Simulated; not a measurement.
Input file for the program:

Input:
```yaml
crystal:
  lattice:
    - [3.8221634018, 0.0, 0.0]
    - [0.0, 3.8221634018, 0.0]
    - [0.0, 0.0, 3.8221634018]
  atoms:
    - { symbol: Na, position: [0.0, 0.0, 0.0] }
    - { symbol: Tc, position: [0.5, 0.5, 0.5] }
    - { symbol: O, position: [0.5, 0.5, 0.0] }
    - { symbol: O, position: [0.0, 0.5, 0.5] }
    - { symbol: O, position: [0.5, 0.0, 0.5] }
kpoints:
  mp_grid: { grid: [11, 11, 11] }
hamiltonian:
  xc: r2scan
  pseudopotentials: { kind: paw }
scf:
  occupations: { method: gaussian, width: 0.05 }
relax:
  f_tol: 0.01
  max_steps: 60
  cell: { stress_tol: 0.03 }
output: { eigenvalues: true }
```

Output (shortened):

```
Pseudopotential: Na, paw, valence charge 9
Pseudopotential: Tc, paw, valence charge 15
Pseudopotential: O, paw, valence charge 6
Functional definition: r2SCAN
Crystal: 5 atoms, lattice volume = 55.838 Å³
Basis set: ecut = 500 eV, 1365 PW (Γ), exchange–correlation on 120×120×120 points (64 copies of the dense FFT grid, shifted against one another)
Bands: 26, of which v1, the nominal top of the filled ones, is band 21 counted from 1 (20 counted from 0)
Symmetry: 48 space group operations
Space group: Pm-3m (ITA 221), of the structure as read, at distance tolerance 3.8e-5 Å
k-points: 56 of 1331
SCF iter   1: F=—  HF=-8605.080428 eV  |F-HF|=—  |Δ(HF+E_count)|=         —  Δρ=7.03e-2  dr2=1.62e0  dr2_τ=3.12e-1  ethr=3.10e-3  ⟨swp⟩=5.9  Hψ=5642  notcnv=0
preconditioner: auto → Kerker (q_TF=auto, 2.602 Å⁻¹)
SCF iter   2: F=—  HF=-8604.977275 eV  |F-HF|=—  |Δ(HF+E_count)|=   1.03e-1  Δρ=3.73e-2  dr2=5.02e-1  dr2_τ=5.73e-2  ethr=3.10e-3  ⟨swp⟩=2.0  Hψ=3253  notcnv=0  defer=51
SCF iter   3: F=—  HF=-8604.967751 eV  |F-HF|=—  |Δ(HF+E_count)|=   9.52e-3  Δρ=1.08e-2  dr2=6.87e-2  dr2_τ=6.95e-3  ethr=1.19e-3  ⟨swp⟩=2.0  Hψ=2530  notcnv=0  defer=51
SCF iter   4: F=—  HF=-8604.968400 eV  |F-HF|=—  |Δ(HF+E_count)|=   6.49e-4  Δρ=5.82e-3  dr2=2.03e-2  dr2_τ=5.67e-3  ethr=1.64e-4  ⟨swp⟩=2.0  Hψ=2583  notcnv=0  defer=51
SCF iter   5: F=—  HF=-8604.966365 eV  |F-HF|=—  |Δ(HF+E_count)|=   2.04e-3  Δρ=2.14e-3  dr2=1.72e-3  dr2_τ=2.77e-4  ethr=4.83e-5  ⟨swp⟩=2.2  Hψ=2244  notcnv=0  defer=51
SCF iter   6: F=—  HF=-8604.967321 eV  |F-HF|=—  |Δ(HF+E_count)|=   9.56e-4  Δρ=3.23e-4  dr2=7.89e-5  dr2_τ=6.72e-6  ethr=4.10e-6  ⟨swp⟩=2.4  Hψ=2733  notcnv=0  defer=51
SCF iter   7: F=—  HF=-8604.967342 eV  |F-HF|=—  |Δ(HF+E_count)|=   2.08e-5  Δρ=7.93e-5  dr2=7.07e-6  dr2_τ=3.03e-7  ethr=1.88e-7  ⟨swp⟩=2.3  Hψ=2364  notcnv=0  defer=51
SCF iter   8: F=—  HF=-8604.967341 eV  |F-HF|=—  |Δ(HF+E_count)|=   7.67e-7  Δρ=2.60e-5  dr2=6.88e-7  dr2_τ=2.95e-8  ethr=1.68e-8  ⟨swp⟩=2.2  Hψ=2032  notcnv=0  defer=51
SCF iter   9: F=-8604.967341 eV  HF=-8604.967341 eV  |F-HF|=1.41e-8  |Δ(HF+E_count)|=   2.65e-8  Δρ=6.28e-6  dr2=1.82e-8  dr2_τ=1.98e-9  ethr=2.38e-10  ⟨swp⟩=8.1  Hψ=5801  notcnv=0
SCF 1 converged in 9 iterations: F = -8604.967341 eV  dr2 = 1.82e-8
relax step   1: F+E_penalty+E_count = -8604.96734098 eV  Δ(F+E_penalty+E_count) = +0.000e0 eV  max|allowed force component| = 0.0 eV/Å  Δτ_max = 0.0000 Å  P = -0.032 GPa  Ω = 55.838 Å³  (9 SCF iters, dr2 threshold 1.00e-7 eV, accepted)
Crystal: 5 atoms, lattice volume = 55.830 Å³
iter 1 solved again at ethr=3.27e-10 eV; its pass at ethr=3.10e-3 eV (dr2=1.38e-7 eV) is discarded
SCF iter   1: F=—  HF=-8604.967345 eV  |F-HF|=—  |Δ(HF+E_count)|=         —  Δρ=1.66e-5  dr2=1.02e-7  dr2_τ=1.17e-6  ethr=3.27e-10  ⟨swp⟩=2.0  Hψ=6644  notcnv=0
preconditioner: auto → LDOS
SCF iter   2: F=—  HF=-8604.967346 eV  |F-HF|=—  |Δ(HF+E_count)|=   8.32e-7  Δρ=5.26e-6  dr2=9.60e-9  dr2_τ=2.46e-9  ethr=2.44e-10  ⟨swp⟩=2.0  Hψ=2646  notcnv=0
SCF iter   3: F=—  HF=-8604.967346 eV  |F-HF|=—  |Δ(HF+E_count)|=   3.75e-9  Δρ=2.62e-6  dr2=4.37e-9  dr2_τ=5.70e-11  ethr=6.10e-12  ⟨swp⟩=4.0  Hψ=4709  notcnv=0
SCF iter   4: F=-8604.967346 eV  HF=-8604.967346 eV  |F-HF|=3.64e-10  |Δ(HF+E_count)|=  6.06e-10  Δρ=1.10e-6  dr2=5.44e-10  dr2_τ=1.19e-10  ethr=6.10e-12  ⟨swp⟩=4.0  Hψ=4365  notcnv=0
SCF 2 converged in 4 iterations: F = -8604.967346 eV  dr2 = 5.44e-10
relax step   2: F+E_penalty+E_count = -8604.96734609 eV  Δ(F+E_penalty+E_count) = -5.109e-6 eV  max|allowed force component| = 0.0 eV/Å  Δτ_max = 0.0000 Å  P = -0.004 GPa  Ω = 55.830 Å³  energy of the carried Pulay correction = +4.275e-6 eV  (4 SCF iters, dr2 …
Crystal: 5 atoms, lattice volume = 55.830 Å³
iter 1 solved again at ethr=7.68e-8 eV; its pass at ethr=3.10e-3 eV (dr2=3.23e-5 eV) is discarded
SCF iter   1: F=—  HF=-8604.967336 eV  |F-HF|=—  |Δ(HF+E_count)|=         —  Δρ=1.60e-6  dr2=3.15e-10  dr2_τ=4.32e-10  ethr=7.68e-8  ⟨swp⟩=3.0  Hψ=9675  notcnv=0
preconditioner: auto → LDOS
SCF iter   2: F=—  HF=-8604.967335 eV  |F-HF|=—  |Δ(HF+E_count)|=   1.24e-6  Δρ=1.13e-6  dr2=5.68e-10  dr2_τ=7.16e-11  ethr=1.00e-12  ⟨swp⟩=3.2  Hψ=3737  notcnv=0
SCF iter   3: F=—  HF=-8604.967335 eV  |F-HF|=—  |Δ(HF+E_count)|=  1.15e-10  Δρ=5.64e-7  dr2=1.88e-10  dr2_τ=1.02e-11  ethr=1.00e-12  ⟨swp⟩=3.0  Hψ=2746  notcnv=0
SCF iter   4: F=-8604.967335 eV  HF=-8604.967335 eV  |F-HF|=5.46e-12  |Δ(HF+E_count)|=  2.55e-11  Δρ=1.69e-7  dr2=9.95e-12  dr2_τ=4.84e-12  ethr=1.00e-12  ⟨swp⟩=4.2  Hψ=6268  notcnv=0
SCF 3 converged in 4 iterations: F = -8604.967335 eV  dr2 = 9.95e-12
relax step   3: F+E_penalty+E_count = -8604.96733453 eV  Δ(F+E_penalty+E_count) = +1.156e-5 eV  max|allowed force component| = 0.0 eV/Å  Δτ_max = 0.0000 Å  P = -0.004 GPa  Ω = 55.830 Å³  stress off target by 4.08e-3 GPa  SCF on the basis re-selected at this …
basis re-selected at this cell: Δ(F+E_penalty+E_count) = +1.156e-5 eV, ΔP = +0.000 GPa vs the last step
the relaxation is at rest under the 48 symmetry operations that the run kept from its start: a minimum is not shown …
SCF converged after 4 iterations
Stability not checked: this state was not tested for a lower state beside it, because too few of the mixer's solves of this state at the end of the SCF gave a …
Free energy (F): -8604.967335 eV
Harris-Foulkes:  -8604.967335 eV  (|F-HF|=5.46e-12)
Internal energy: -8604.963570 eV  (E = F + TS)
E sigma→0 (E₀):  -8604.965452 eV
Entropy (-TS):   -0.003764 eV (-0.753 meV/atom)
Fermi energy:    10.112196 eV
--- Per-component energies (eV) ---
  E_band       = -446.399235
  E_kinetic    = 1266.847034
  E_local      = -3825.709192  (includes V_loc(G=0)·N_el)
  E_nonlocal   = 544.147509
  E_hartree    = 1252.060119
  E_xc         = -489.128601
  E_vxc        = -700.733390  (∫ρ·V_xc dr)
  E_paw        = -4042.010796  (= ΣΔE_a)
  E_vpaw       = -282.461504  (= ΣTr[D̂ρ^β])
  E_aug_tail   = 0.003497  (compensation charges beyond the density's cutoff)
  E_vtau       = 47.386525  (kinetic-family band-sum trace: ∫τ·v_τ [+ j·A + Jᵃ·Aᵃ] dr)
  E_ewald      = -3310.807508
  E_core_change = -0.365632  (= ΣΔE_core)
  E_smearing   = -0.003764  (= −TS)
  E_closure    =  0.000000  (closes the sum)
  Σ components = -8604.967335   (vs F -8604.967335, Δ=0.00e0)
  [band-id]    e_kinetic+e_local+e_nonlocal+2·e_hartree+e_vxc+e_vpaw+e_augmentation_tail+e_vtau = -446.399284   (vs E_band -446.399235, Δ=-4.88e-5)
--- Forces (eV/Å), atoms counted from 1 ---
  atom   1  Na     0.00000000     0.00000000     0.00000000
  atom   2  Tc     0.00000000     0.00000000     0.00000000
  atom   3  O      0.00000000     0.00000000     0.00000000
  atom   4  O      0.00000000     0.00000000     0.00000000
  atom   5  O      0.00000000     0.00000000     0.00000000
  max |Σ_I F_I| component: 0.0 eV/Å
--- Stress (GPa, compression-positive) ---
       -0.004078       0.000000       0.000000
        0.000000      -0.004078       0.000000
        0.000000       0.000000      -0.004078
  P = ⅓ Tr σ = -0.0041 GPa (-0.041 kbar)
--- Band table (eV; the first three rows and the last of 56) ---
  k-point 0: bands = ["-61.0731", "-43.9276", "-32.3442", "-32.3442", "-32.3442", "-14.3421", "-14.3421", "-14.3421", "-11.0766", "-10.3041", "-10.3041", "4.6967", "4.6967", "4.6967", "6.7285", "6.7285", "6.7285", "7.0431", "7.0431", "7.0431", "7.7505", …
  k-point 1: bands = ["-61.0731", "-43.9276", "-32.3490", "-32.3440", "-32.3440", "-14.3457", "-14.3419", "-14.3419", "-11.0365", "-10.3021", "-10.2614", "4.4714", "4.6822", "4.6822", "6.3910", "6.3910", "6.6752", "6.6952", "6.9651", "6.9651", "7.7542", …
  k-point 2: bands = ["-61.0729", "-43.9275", "-32.3619", "-32.3434", "-32.3434", "-14.3555", "-14.3415", "-14.3415", "-10.9413", "-10.2967", "-10.1269", "3.7924", "4.6320", "4.6320", "5.8633", "5.8633", "6.0681", "6.6072", "6.9498", "6.9498", "7.7642", …
  k-point 55: bands = ["-61.0709", "-43.9263", "-32.3971", "-32.3971", "-32.3971", "-14.3564", "-14.3560", "-14.3560", "-9.4257", "-9.4082", "-9.4082", "1.2399", "1.2399", "2.4599", "2.4949", "2.4952", "2.4952", "7.9348", "7.9348", "7.9543", "11.6665", …
--- Relaxed structure (2 steps of the walk, 2 accepted, 1 SCFs on fresh bases) ---
  F+E_penalty+E_count = -8604.96733453 eV   max|allowed force component| = 0.0 eV/Å   (the final SCF, on the basis selected at the relaxed cell)
  cell:  # Å, volume = 55.8304 Å³
    - [3.8219971398286985, 0.0, 0.0]
    - [0.0, 3.8219971398286985, 0.0]
    - [0.0, 0.0, 3.8219971398286985]
  atoms:
    - { symbol: Na, position: [0.0, 0.0, 0.0] }
    - { symbol: Tc, position: [0.5, 0.5, 0.5] }
    - { symbol: O, position: [0.5, 0.5, 0.0] }
    - { symbol: O, position: [0.0, 0.5, 0.5] }
    - { symbol: O, position: [0.5, 0.0, 0.5] }
```

Cost: around 30 core-seconds (rough) on shared cores.

The workflow started from a Materials Project entry (that database holds measured and hypothetical structures alike); the Crystallography Open Database copy checked does not list it. Its standing as an ambient phase is unchecked. The r²SCAN relaxation kept the symmetry of its start; its stability against distortions is not shown here. The run is not spin-polarised. Spin–orbit coupling is left out wherever it is not named.

Potentials: the later of the program's two PAW sets.

The program is a plane-wave DFT code.
